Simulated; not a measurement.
Input file for the program:

Input:
```yaml
crystal:
  lattice:
    - [0.0, 2.268320059, 2.268320059]
    - [2.268320059, 0.0, 2.268320059]
    - [2.268320059, 2.268320059, 0.0]
  atoms:
    - { symbol: P, position: [0.25, 0.25, 0.25] }
    - { symbol: B, position: [0.0, 0.0, 0.0] }
kpoints:
  mp_grid: { grid: [10, 10, 10] }
hamiltonian:
  xc: r2scan
  pseudopotentials: { kind: paw }
scf:
  occupations: { method: gaussian, width: 0.01 }
relax:
  f_tol: 0.01
  max_steps: 60
  cell: { stress_tol: 0.03 }
output: { eigenvalues: true }
```

Output (shortened):

```
Pseudopotential: P, paw, valence charge 5
Pseudopotential: B, paw, valence charge 3
Functional definition: r2SCAN
Crystal: 2 atoms, lattice volume = 23.342 Å³
Basis set: ecut = 500 eV, 609 PW (Γ), exchange–correlation on 96×96×96 points (64 copies of the dense FFT grid, shifted against one another)
Bands: 8, of which v1, the nominal top of the filled ones, is band 4 counted from 1 (3 counted from 0)
Symmetry: 24 space group operations
Space group: F-43m (ITA 216), of the structure as read, at distance tolerance 2.9e-5 Å
k-points: 47 of 1000 (time reversal used)
SCF iter   1: F=—  HF=-916.651181 eV  |F-HF|=—  |Δ(HF+E_count)|=         —  Δρ=4.39e-3  dr2=2.28e-3  dr2_τ=1.31e-1  ethr=1.77e-3  ⟨swp⟩=6.3  Hψ=3597  notcnv=0
preconditioner: auto → none
SCF iter   2: F=—  HF=-916.687052 eV  |F-HF|=—  |Δ(HF+E_count)|=   3.59e-2  Δρ=2.93e-3  dr2=9.34e-4  dr2_τ=3.93e-5  ethr=2.85e-5  ⟨swp⟩=3.0  Hψ=1304  notcnv=0
SCF iter   3: F=—  HF=-916.687198 eV  |F-HF|=—  |Δ(HF+E_count)|=   1.46e-4  Δρ=9.42e-4  dr2=2.37e-4  dr2_τ=1.64e-5  ethr=1.17e-5  ⟨swp⟩=2.9  Hψ=748  notcnv=0
SCF iter   4: F=—  HF=-916.687136 eV  |F-HF|=—  |Δ(HF+E_count)|=   6.21e-5  Δρ=2.79e-4  dr2=9.97e-6  dr2_τ=6.59e-7  ethr=2.96e-6  ⟨swp⟩=2.8  Hψ=673  notcnv=0
SCF iter   5: F=—  HF=-916.687137 eV  |F-HF|=—  |Δ(HF+E_count)|=   1.23e-6  Δρ=4.57e-5  dr2=2.15e-7  dr2_τ=2.44e-8  ethr=1.25e-7  ⟨swp⟩=2.1  Hψ=554  notcnv=0
SCF iter   6: F=-916.687137 eV  HF=-916.687137 eV  |F-HF|=5.14e-9  |Δ(HF+E_count)|=   5.02e-8  Δρ=7.73e-6  dr2=6.10e-9  dr2_τ=4.74e-10  ethr=1.25e-9  ⟨swp⟩=5.6  Hψ=1918  notcnv=0
SCF 1 converged in 6 iterations: F = -916.687137 eV  dr2 = 6.10e-9
relax step   1: F+E_penalty+E_count = -916.68713724 eV  Δ(F+E_penalty+E_count) = +0.000e0 eV  max|allowed force component| = 3.423e-16 eV/Å  Δτ_max = 0.0000 Å  P = -0.012 GPa  Ω = 23.342 Å³  (6 SCF iters, dr2 threshold 1.00e-7 eV, accepted)
Crystal: 2 atoms, lattice volume = 23.342 Å³
iter 1 solved again at ethr=5.97e-7 eV; its pass at ethr=3.10e-3 eV (dr2=4.77e-5 eV) is discarded
SCF iter   1: F=—  HF=-916.687138 eV  |F-HF|=—  |Δ(HF+E_count)|=         —  Δρ=7.71e-6  dr2=6.31e-9  dr2_τ=4.62e-10  ethr=5.97e-7  ⟨swp⟩=3.3  Hψ=4820  notcnv=0
preconditioner: auto → none
SCF iter   2: F=—  HF=-916.687137 eV  |F-HF|=—  |Δ(HF+E_count)|=   2.88e-7  Δρ=3.98e-6  dr2=1.38e-9  dr2_τ=7.02e-11  ethr=7.89e-11  ⟨swp⟩=2.8  Hψ=655  notcnv=0
SCF iter   3: F=—  HF=-916.687137 eV  |F-HF|=—  |Δ(HF+E_count)|=   1.65e-9  Δρ=1.03e-6  dr2=2.02e-10  dr2_τ=1.82e-11  ethr=1.73e-11  ⟨swp⟩=2.3  Hψ=575  notcnv=0
SCF iter   4: F=-916.687137 eV  HF=-916.687137 eV  |F-HF|=1.02e-12  |Δ(HF+E_count)|=  3.58e-11  Δρ=1.07e-7  dr2=1.49e-12  dr2_τ=1.84e-13  ethr=1.00e-12  ⟨swp⟩=5.0  Hψ=2142  notcnv=0
SCF 2 converged in 4 iterations: F = -916.687137 eV  dr2 = 1.49e-12
relax step   2: F+E_penalty+E_count = -916.68713724 eV  Δ(F+E_penalty+E_count) = -1.053e-9 eV  max|allowed force component| = 3.608e-16 eV/Å  Δτ_max = 0.0000 Å  P = -0.012 GPa  Ω = 23.342 Å³  stress off target by 1.16e-2 GPa  SCF on the basis re-selected at …
basis re-selected at this cell: Δ(F+E_penalty+E_count) = -1.053e-9 eV, ΔP = +0.000 GPa vs the last step
the relaxation is at rest under the 24 symmetry operations that the run kept from its start: a minimum is not shown …
SCF converged after 4 iterations
Stability not checked: this state was not tested for a lower state beside it, because too few of the mixer's solves of this state at the end of the SCF gave a …
Free energy (F): -916.687137 eV
Harris-Foulkes:  -916.687137 eV  (|F-HF|=1.02e-12)
Internal energy: -916.687137 eV  (E = F + TS)
E sigma→0 (E₀):  -916.687137 eV
Fermi energy:    9.954217 eV
--- Per-component energies (eV) ---
  E_band       = 19.150121
  E_kinetic    = 121.485790
  E_local      = -66.754074  (includes V_loc(G=0)·N_el)
  E_nonlocal   = 44.162735
  E_hartree    = 17.037708
  E_xc         = -91.100124
  E_vxc        = -108.132537  (∫ρ·V_xc dr)
  E_paw        = -655.832792  (= ΣΔE_a)
  E_vpaw       = -10.620786  (= ΣTr[D̂ρ^β])
  E_aug_tail   = -0.000001  (compensation charges beyond the density's cutoff)
  E_vtau       = 4.933573  (kinetic-family band-sum trace: ∫τ·v_τ [+ j·A + Jᵃ·Aᵃ] dr)
  E_ewald      = -285.577096
  E_core_change = -0.109284  (= ΣΔE_core)
  E_smearing   =  0.000000  (= −TS)
  E_closure    = 0.000000  (closes the sum)
  Σ components = -916.687137   (vs F -916.687137, Δ=0.00e0)
  [band-id]    e_kinetic+e_local+e_nonlocal+2·e_hartree+e_vxc+e_vpaw+e_augmentation_tail+e_vtau = 19.150116   (vs E_band 19.150121, Δ=-4.20e-6)
--- Forces (eV/Å), atoms counted from 1 ---
  atom   1  P      0.00000000     0.00000000     0.00000000
  atom   2  B      0.00000000     0.00000000     0.00000000
  max |Σ_I F_I| component: 2.41e-16 eV/Å
--- Stress (GPa, compression-positive) ---
       -0.011584       0.000000       0.000000
        0.000000      -0.011584       0.000000
        0.000000       0.000000      -0.011584
  P = ⅓ Tr σ = -0.0116 GPa (-0.116 kbar)
--- Band table (eV; the first three rows and the last of 47) ---
  k-point 0: bands = ["-7.0384", "9.2467", "9.2467", "9.2467", "12.8482", "12.8482", "12.8482", "17.2410"]
  k-point 1: bands = ["-6.8489", "7.8698", "8.9327", "8.9327", "13.2832", "13.2832", "13.3438", "17.7826"]
  k-point 2: bands = ["-6.2878", "5.4007", "8.3375", "8.3375", "13.5955", "14.0485", "14.0485", "19.0315"]
  k-point 46: bands = ["-1.6169", "0.5507", "3.4481", "3.6188", "14.2017", "15.0396", "17.9895", "18.5048"]
--- Relaxed structure (1 steps of the walk, 1 accepted, 1 SCFs on fresh bases) ---
  F+E_penalty+E_count = -916.68713724 eV   max|allowed force component| = 3.608e-16 eV/Å   (the final SCF, on the basis selected at the relaxed cell)
  cell:  # Å, volume = 23.3423 Å³
    - [0.0, 2.268320059, 2.268320059]
    - [2.268320059, 0.0, 2.268320059]
    - [2.268320059, 2.268320059, 0.0]
  atoms:
    - { symbol: P, position: [0.24999999999999997, 0.24999999999999997, 0.24999999999999997] }
    - { symbol: B, position: [0.0, 0.0, 0.0] }
```

Cost: very roughly 8 core-seconds on shared cores.

The cell was relaxed with r²SCAN under the symmetry of its start.

Potentials: the later of the program's two PAW sets.

The program is a plane-wave DFT code.
